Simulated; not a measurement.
Unnamed-code input:

Unnamed-code input:
```yaml
crystal:
  lattice:
    - [3.2692, 0.0, 0.0]
    - [0.0, 3.2692, 0.0]
    - [0.0, 0.0, 3.2692]
  atoms:
    - { symbol: Ni, position: [0.0, 0.0, 0.0], spin: 2.0 }
    - { symbol: Te, position: [0.5, 0.5, 0.5], spin: 0.0 }
kpoints:
  mp_grid: { grid: [7, 7, 7] }
basis: { xc_grid: 2 }
hamiltonian:
  xc: pbe
  pseudopotentials: { kind: paw }
magnetization: { spin_polarized: true }
scf:
  occupations: { method: gaussian, width: 0.05 }
relax:
  f_tol: 0.02
  max_steps: 150
  cell: {}
output: { eigenvalues: true, populations: true }
```

Output (shortened):

```
Relaxation: its limit of steps is 150 (relax.max_steps)
Pseudopotentials: kind: paw
Pseudopotential: Ni, paw, valence charge 18
Pseudopotential: Te, paw, valence charge 16
Functional definition: PBE
Crystal: 2 atoms, lattice volume = 34.940 Å³
Basis set: ecut = 420 eV, 691 PW (Γ), exchange–correlation on 48×48×48 points (8 copies of the dense FFT grid, shifted against one another)
Bands: 22, of which v1, the nominal top of the filled ones, is band 17 counted from 1 (16 counted from 0)
Symmetry: 48 space group operations
Space group: Pm-3m (ITA 221), of the structure as read, at distance tolerance 3.3e-5 Å
k-points: 20 of 343
Initial density: superposition of atomic densities (chi_scale 0.1, normalization cell)
Starting moments: Σ|m| = 2 μB on 1 of 2 sites
Initial wavefunctions: pseudopotential atomic-orbital guess
Eigensolver: davidson
Functional: x = pbe(κ = 0.804, μ = 0.2195149727645171), c = pbe(β = 0.06672455060314922)
Mixer restart at iter 1: flushing history
all-band conjugate gradients solve this SCF's bands
Mixer restart at iter 3: flushing history
WARN: the starting moments were not kept: the SCF closed with an absolute magnetisation of 9.5e-7 μB, where they sum to 2 μB in size (1 site) …
SCF 1 converged in 13 iterations: F = -12819.089099 eV  dr2 = 4.57e-10
relax step   1: F+E_penalty+E_count = -12819.08909859 eV  Δ(F+E_penalty+E_count) = +0.000e0 eV  max|allowed force component| = 0.0 eV/Å  Δτ_max = 0.0000 Å  P = +4.125 GPa  Ω = 34.940 Å³  (13 SCF iters, dr2 threshold 1.00e-7 eV, accepted)
density extrapolation: transplant  |δρ|_rms = 1.738e-1 e/Å³  SAD shift = 8.315e-2 e/Å³
Crystal: 2 atoms, lattice volume = 37.748 Å³
Basis set: ecut = 420 eV, 739 PW (Γ), exchange–correlation on 48×48×48 points (8 copies of the dense FFT grid, shifted against one another)
Initial density: handed on by an earlier stage of this run
Starting moments: Σ|m| = 2 μB on 1 of 2 sites; this step starts from the density that it was given
Initial wavefunctions: those handed on with the density
spin=Collinear: Resta preconditioning applied to the charge; magnetization (m = ρ↑ − ρ↓) channel mixes plain (no charge-response kernel on spin).
the starting moments were not kept: the SCF closed with an absolute magnetisation of 3.4e-6 μB, where they sum to 2 μB in size (1 site) …
SCF 2 converged in 8 iterations: F = -12819.088177 eV  dr2 = 1.13e-7
relax step   2: F+E_penalty+E_count = -12819.08817747 eV  Δ(F+E_penalty+E_count) = +9.211e-4 eV  max|allowed force component| = 0.0 eV/Å  Δτ_max = 0.0000 Å  P = -3.549 GPa  Ω = 37.748 Å³  energy of the carried Pulay correction = -9.400e-4 eV  (8 SCF iters, …
density extrapolation: transplant  |δρ|_rms = 1.681e-1 e/Å³  SAD shift = 3.882e-2 e/Å³
Crystal: 2 atoms, lattice volume = 36.396 Å³
spin=Collinear: Resta preconditioning applied to the charge; magnetization (m = ρ↑ − ρ↓) channel mixes plain (no charge-response kernel on spin).
the starting moments were not kept: the SCF closed with an absolute magnetisation of 2.5e-6 μB, where they sum to 2 μB in size (1 site) …
SCF 3 converged in 8 iterations: F = -12819.105279 eV  dr2 = 8.68e-10
relax step   3: F+E_penalty+E_count = -12819.10527851 eV  Δ(F+E_penalty+E_count) = -1.710e-2 eV  max|allowed force component| = 0.0 eV/Å  Δτ_max = 0.0000 Å  P = -0.281 GPa  Ω = 36.396 Å³  energy of the carried Pulay correction = -4.964e-4 eV  (8 SCF iters, …
density extrapolation: transplant  |δρ|_rms = 1.708e-1 e/Å³  SAD shift = 3.304e-3 e/Å³
Crystal: 2 atoms, lattice volume = 36.284 Å³
spin=Collinear: Resta preconditioning applied to the charge; magnetization (m = ρ↑ − ρ↓) channel mixes plain (no charge-response kernel on spin).
the starting moments were not kept: the SCF closed with an absolute magnetisation of 3.6e-7 μB, where they sum to 2 μB in size (1 site) …
SCF 4 converged in 7 iterations: F = -12819.105406 eV  dr2 = 2.02e-9
relax step   4: F+E_penalty+E_count = -12819.10540640 eV  Δ(F+E_penalty+E_count) = -1.279e-4 eV  max|allowed force component| = 0.0 eV/Å  Δτ_max = 0.0000 Å  P = +0.022 GPa  Ω = 36.284 Å³  energy of the carried Pulay correction = -4.591e-4 eV  (7 SCF iters, …
Crystal: 2 atoms, lattice volume = 36.284 Å³
Initial wavefunctions: pseudopotential atomic-orbital guess (no wavefunctions were taken with the density)
spin=Collinear: Resta preconditioning applied to the charge; magnetization (m = ρ↑ − ρ↓) channel mixes plain (no charge-response kernel on spin).
the starting moments were not kept: the SCF closed with an absolute magnetisation of 1.3e-10 μB, where they sum to 2 μB in size (1 site) …
SCF 5 converged in 12 iterations: F = -12819.105810 eV  dr2 = 1.40e-11
relax step   5: F+E_penalty+E_count = -12819.10580986 eV  Δ(F+E_penalty+E_count) = -4.035e-4 eV  max|allowed force component| = 0.0 eV/Å  Δτ_max = 0.0000 Å  P = +0.007 GPa  Ω = 36.284 Å³  stress off target by 6.86e-3 GPa  SCF on the basis re-selected at this …
the relaxation's final electronic state is not compared with the one that a single-point calculation of its input finds at the relaxed geometry …
SCF converged after 12 iterations
Magnetization: 0.0000 μB (17.0000 up, 17.0000 down)
Absolute magnetization: 0.0000 μB (∫|ρ↑−ρ↓|, with the PAW one-centre terms)
Spin contamination: 0.0000 ħ² per cell (⟨S²⟩ above its minimum at these occupations)
Per-site moments (μB) at R_I (Å): [(6.477452857416132e-11, 1.1826579078078687), (-3.5175357831258875e-11, 1.1826579078078687)]
Free energy (F): -12819.105810 eV
Harris-Foulkes:  -12819.105810 eV  (|F-HF|=5.28e-11)
Internal energy: -12819.104143 eV  (E = F + TS)
E sigma→0 (E₀):  -12819.104976 eV
Entropy (-TS):   -0.001667 eV (-0.833 meV/atom)
Fermi energy:    15.405114 eV
--- Per-component energies (eV) ---
  E_band       = -506.726240
  E_kinetic    = 465.890810
  E_local      = -4882.084317  (includes V_loc(G=0)·N_el)
  E_nonlocal   = 336.264438
  E_hartree    = 2354.230308
  E_xc         = -208.332010
  E_vxc        = -212.449364  (∫ρ·V_xc dr)
  E_paw        = -6301.600990  (= ΣΔE_a)
  E_vpaw       = -922.808861  (= ΣTr[D̂ρ^β])
  E_aug_tail   = 0.000357  (compensation charges beyond the density's cutoff)
  E_ewald      = -4583.472738
  E_smearing   = -0.001667  (= −TS)
  E_closure    = 0.000000  (closes the sum)
  Σ components = -12819.105810   (vs F -12819.105810, Δ=0.00e0)
--- Forces (eV/Å), atoms counted from 1 ---
  atom   1  Ni     0.00000000     0.00000000     0.00000000
  atom   2  Te     0.00000000     0.00000000     0.00000000
  max |Σ_I F_I| component: 0.0 eV/Å
--- Stress (GPa, compression-positive) ---
        0.006863       0.000000       0.000000
        0.000000       0.006863       0.000000
        0.000000       0.000000       0.006863
  P = ⅓ Tr σ = 0.0069 GPa (0.069 kbar)
  The stress holds the Pulay correction. Without it, at fixed plane waves, as pw.x and ABINIT print it: P = -0.0436 GPa
  The stress includes an estimate of the error left by incomplete SCF convergence (largest component 0.0000 GPa).
--- Band table (eV; the first three rows and the last of 40) ---
  k-point 0 ↑: bands = ["-87.7061", "-48.1368", "-48.1368", "-48.1368", "-22.5812", "-22.5812", "-22.5328", "-22.5328", "-22.5328", "0.6432", "12.8246", "12.8246", "13.7976", "13.7976", "13.7976", "14.3984", "14.3984", "14.3984", "17.5088", "20.9217", "20.9217", "28.8358"]
  k-point 1 ↑: bands = ["-87.7061", "-48.1375", "-48.1368", "-48.1368", "-22.5809", "-22.5734", "-22.5348", "-22.5348", "-22.5326", "0.8796", "11.7418", "12.8714", "13.3840", "13.3840", "13.7376", "13.8016", "15.0646", "15.0646", "18.4724", "20.9919", "22.4654", "26.9775"]
  k-point 2 ↑: bands = ["-87.7060", "-48.1390", "-48.1367", "-48.1367", "-22.5803", "-22.5561", "-22.5392", "-22.5392", "-22.5322", "1.5304", "9.2866", "12.9796", "12.9827", "12.9827", "13.8106", "13.8915", "16.1771", "16.1771", "19.2985", "21.1906", "24.3398", "24.3398"]
  k-point 19 ↓: bands = ["-87.7057", "-48.1397", "-48.1397", "-48.1397", "-22.5532", "-22.5530", "-22.5530", "-22.5208", "-22.5208", "5.2525", "10.0039", "10.0039", "10.3169", "14.0238", "14.0238", "14.2750", "15.1457", "15.1457", "16.8050", "16.9527", "16.9527", "19.5744"]
  band table: 22 of 22 bands, residual norms ≤ 1.0e-3 eV
--- Relaxed structure (4 steps of the walk, 4 accepted, 1 SCFs on fresh bases) ---
  F+E_penalty+E_count = -12819.10580986 eV   max|allowed force component| = 0.0 eV/Å   (the final SCF, on the basis selected at the relaxed cell)
to start a new deck from the relaxed geometry:
  cell:  # Å, volume = 36.2839 Å³
    - [3.310583570579941, 0.0, 0.0]
    - [0.0, 3.310583570579941, 0.0]
    - [0.0, 0.0, 3.310583570579941]
  atoms:
    - { symbol: Ni, position: [0.0, 0.0, 0.0] }
    - { symbol: Te, position: [0.5000000000000001, 0.5000000000000001, 0.5000000000000001] }
--- Löwdin populations: 2 sites ---
  site symbol       q [e]    m [muB]
     0     Ni     17.6368     0.0000
     1     Te     16.0589     0.0000
  spilling = 0.008949 (of n_electrons = 34.000000)
```

Cost: around 17 core-seconds (rough) on shared cores.

The start of the workflow was typed in or built on a structure type; neither database checked (COD, Materials Project) lists it. COD files the formula under space group No. 194, so this cell is another polymorph or a model. Its standing as an ambient phase is unchecked. Symmetry was held in the PBE relaxation; its stability against distortions is not shown here. The workflow began spin-polarised and lost its moments. Its formation energy is positive at this level, so the cell may be metastable or incomplete. Spin–orbit coupling is left out wherever it is not named.

Potentials: the later of the program's two PAW sets.

The unnamed code is a plane-wave DFT program.
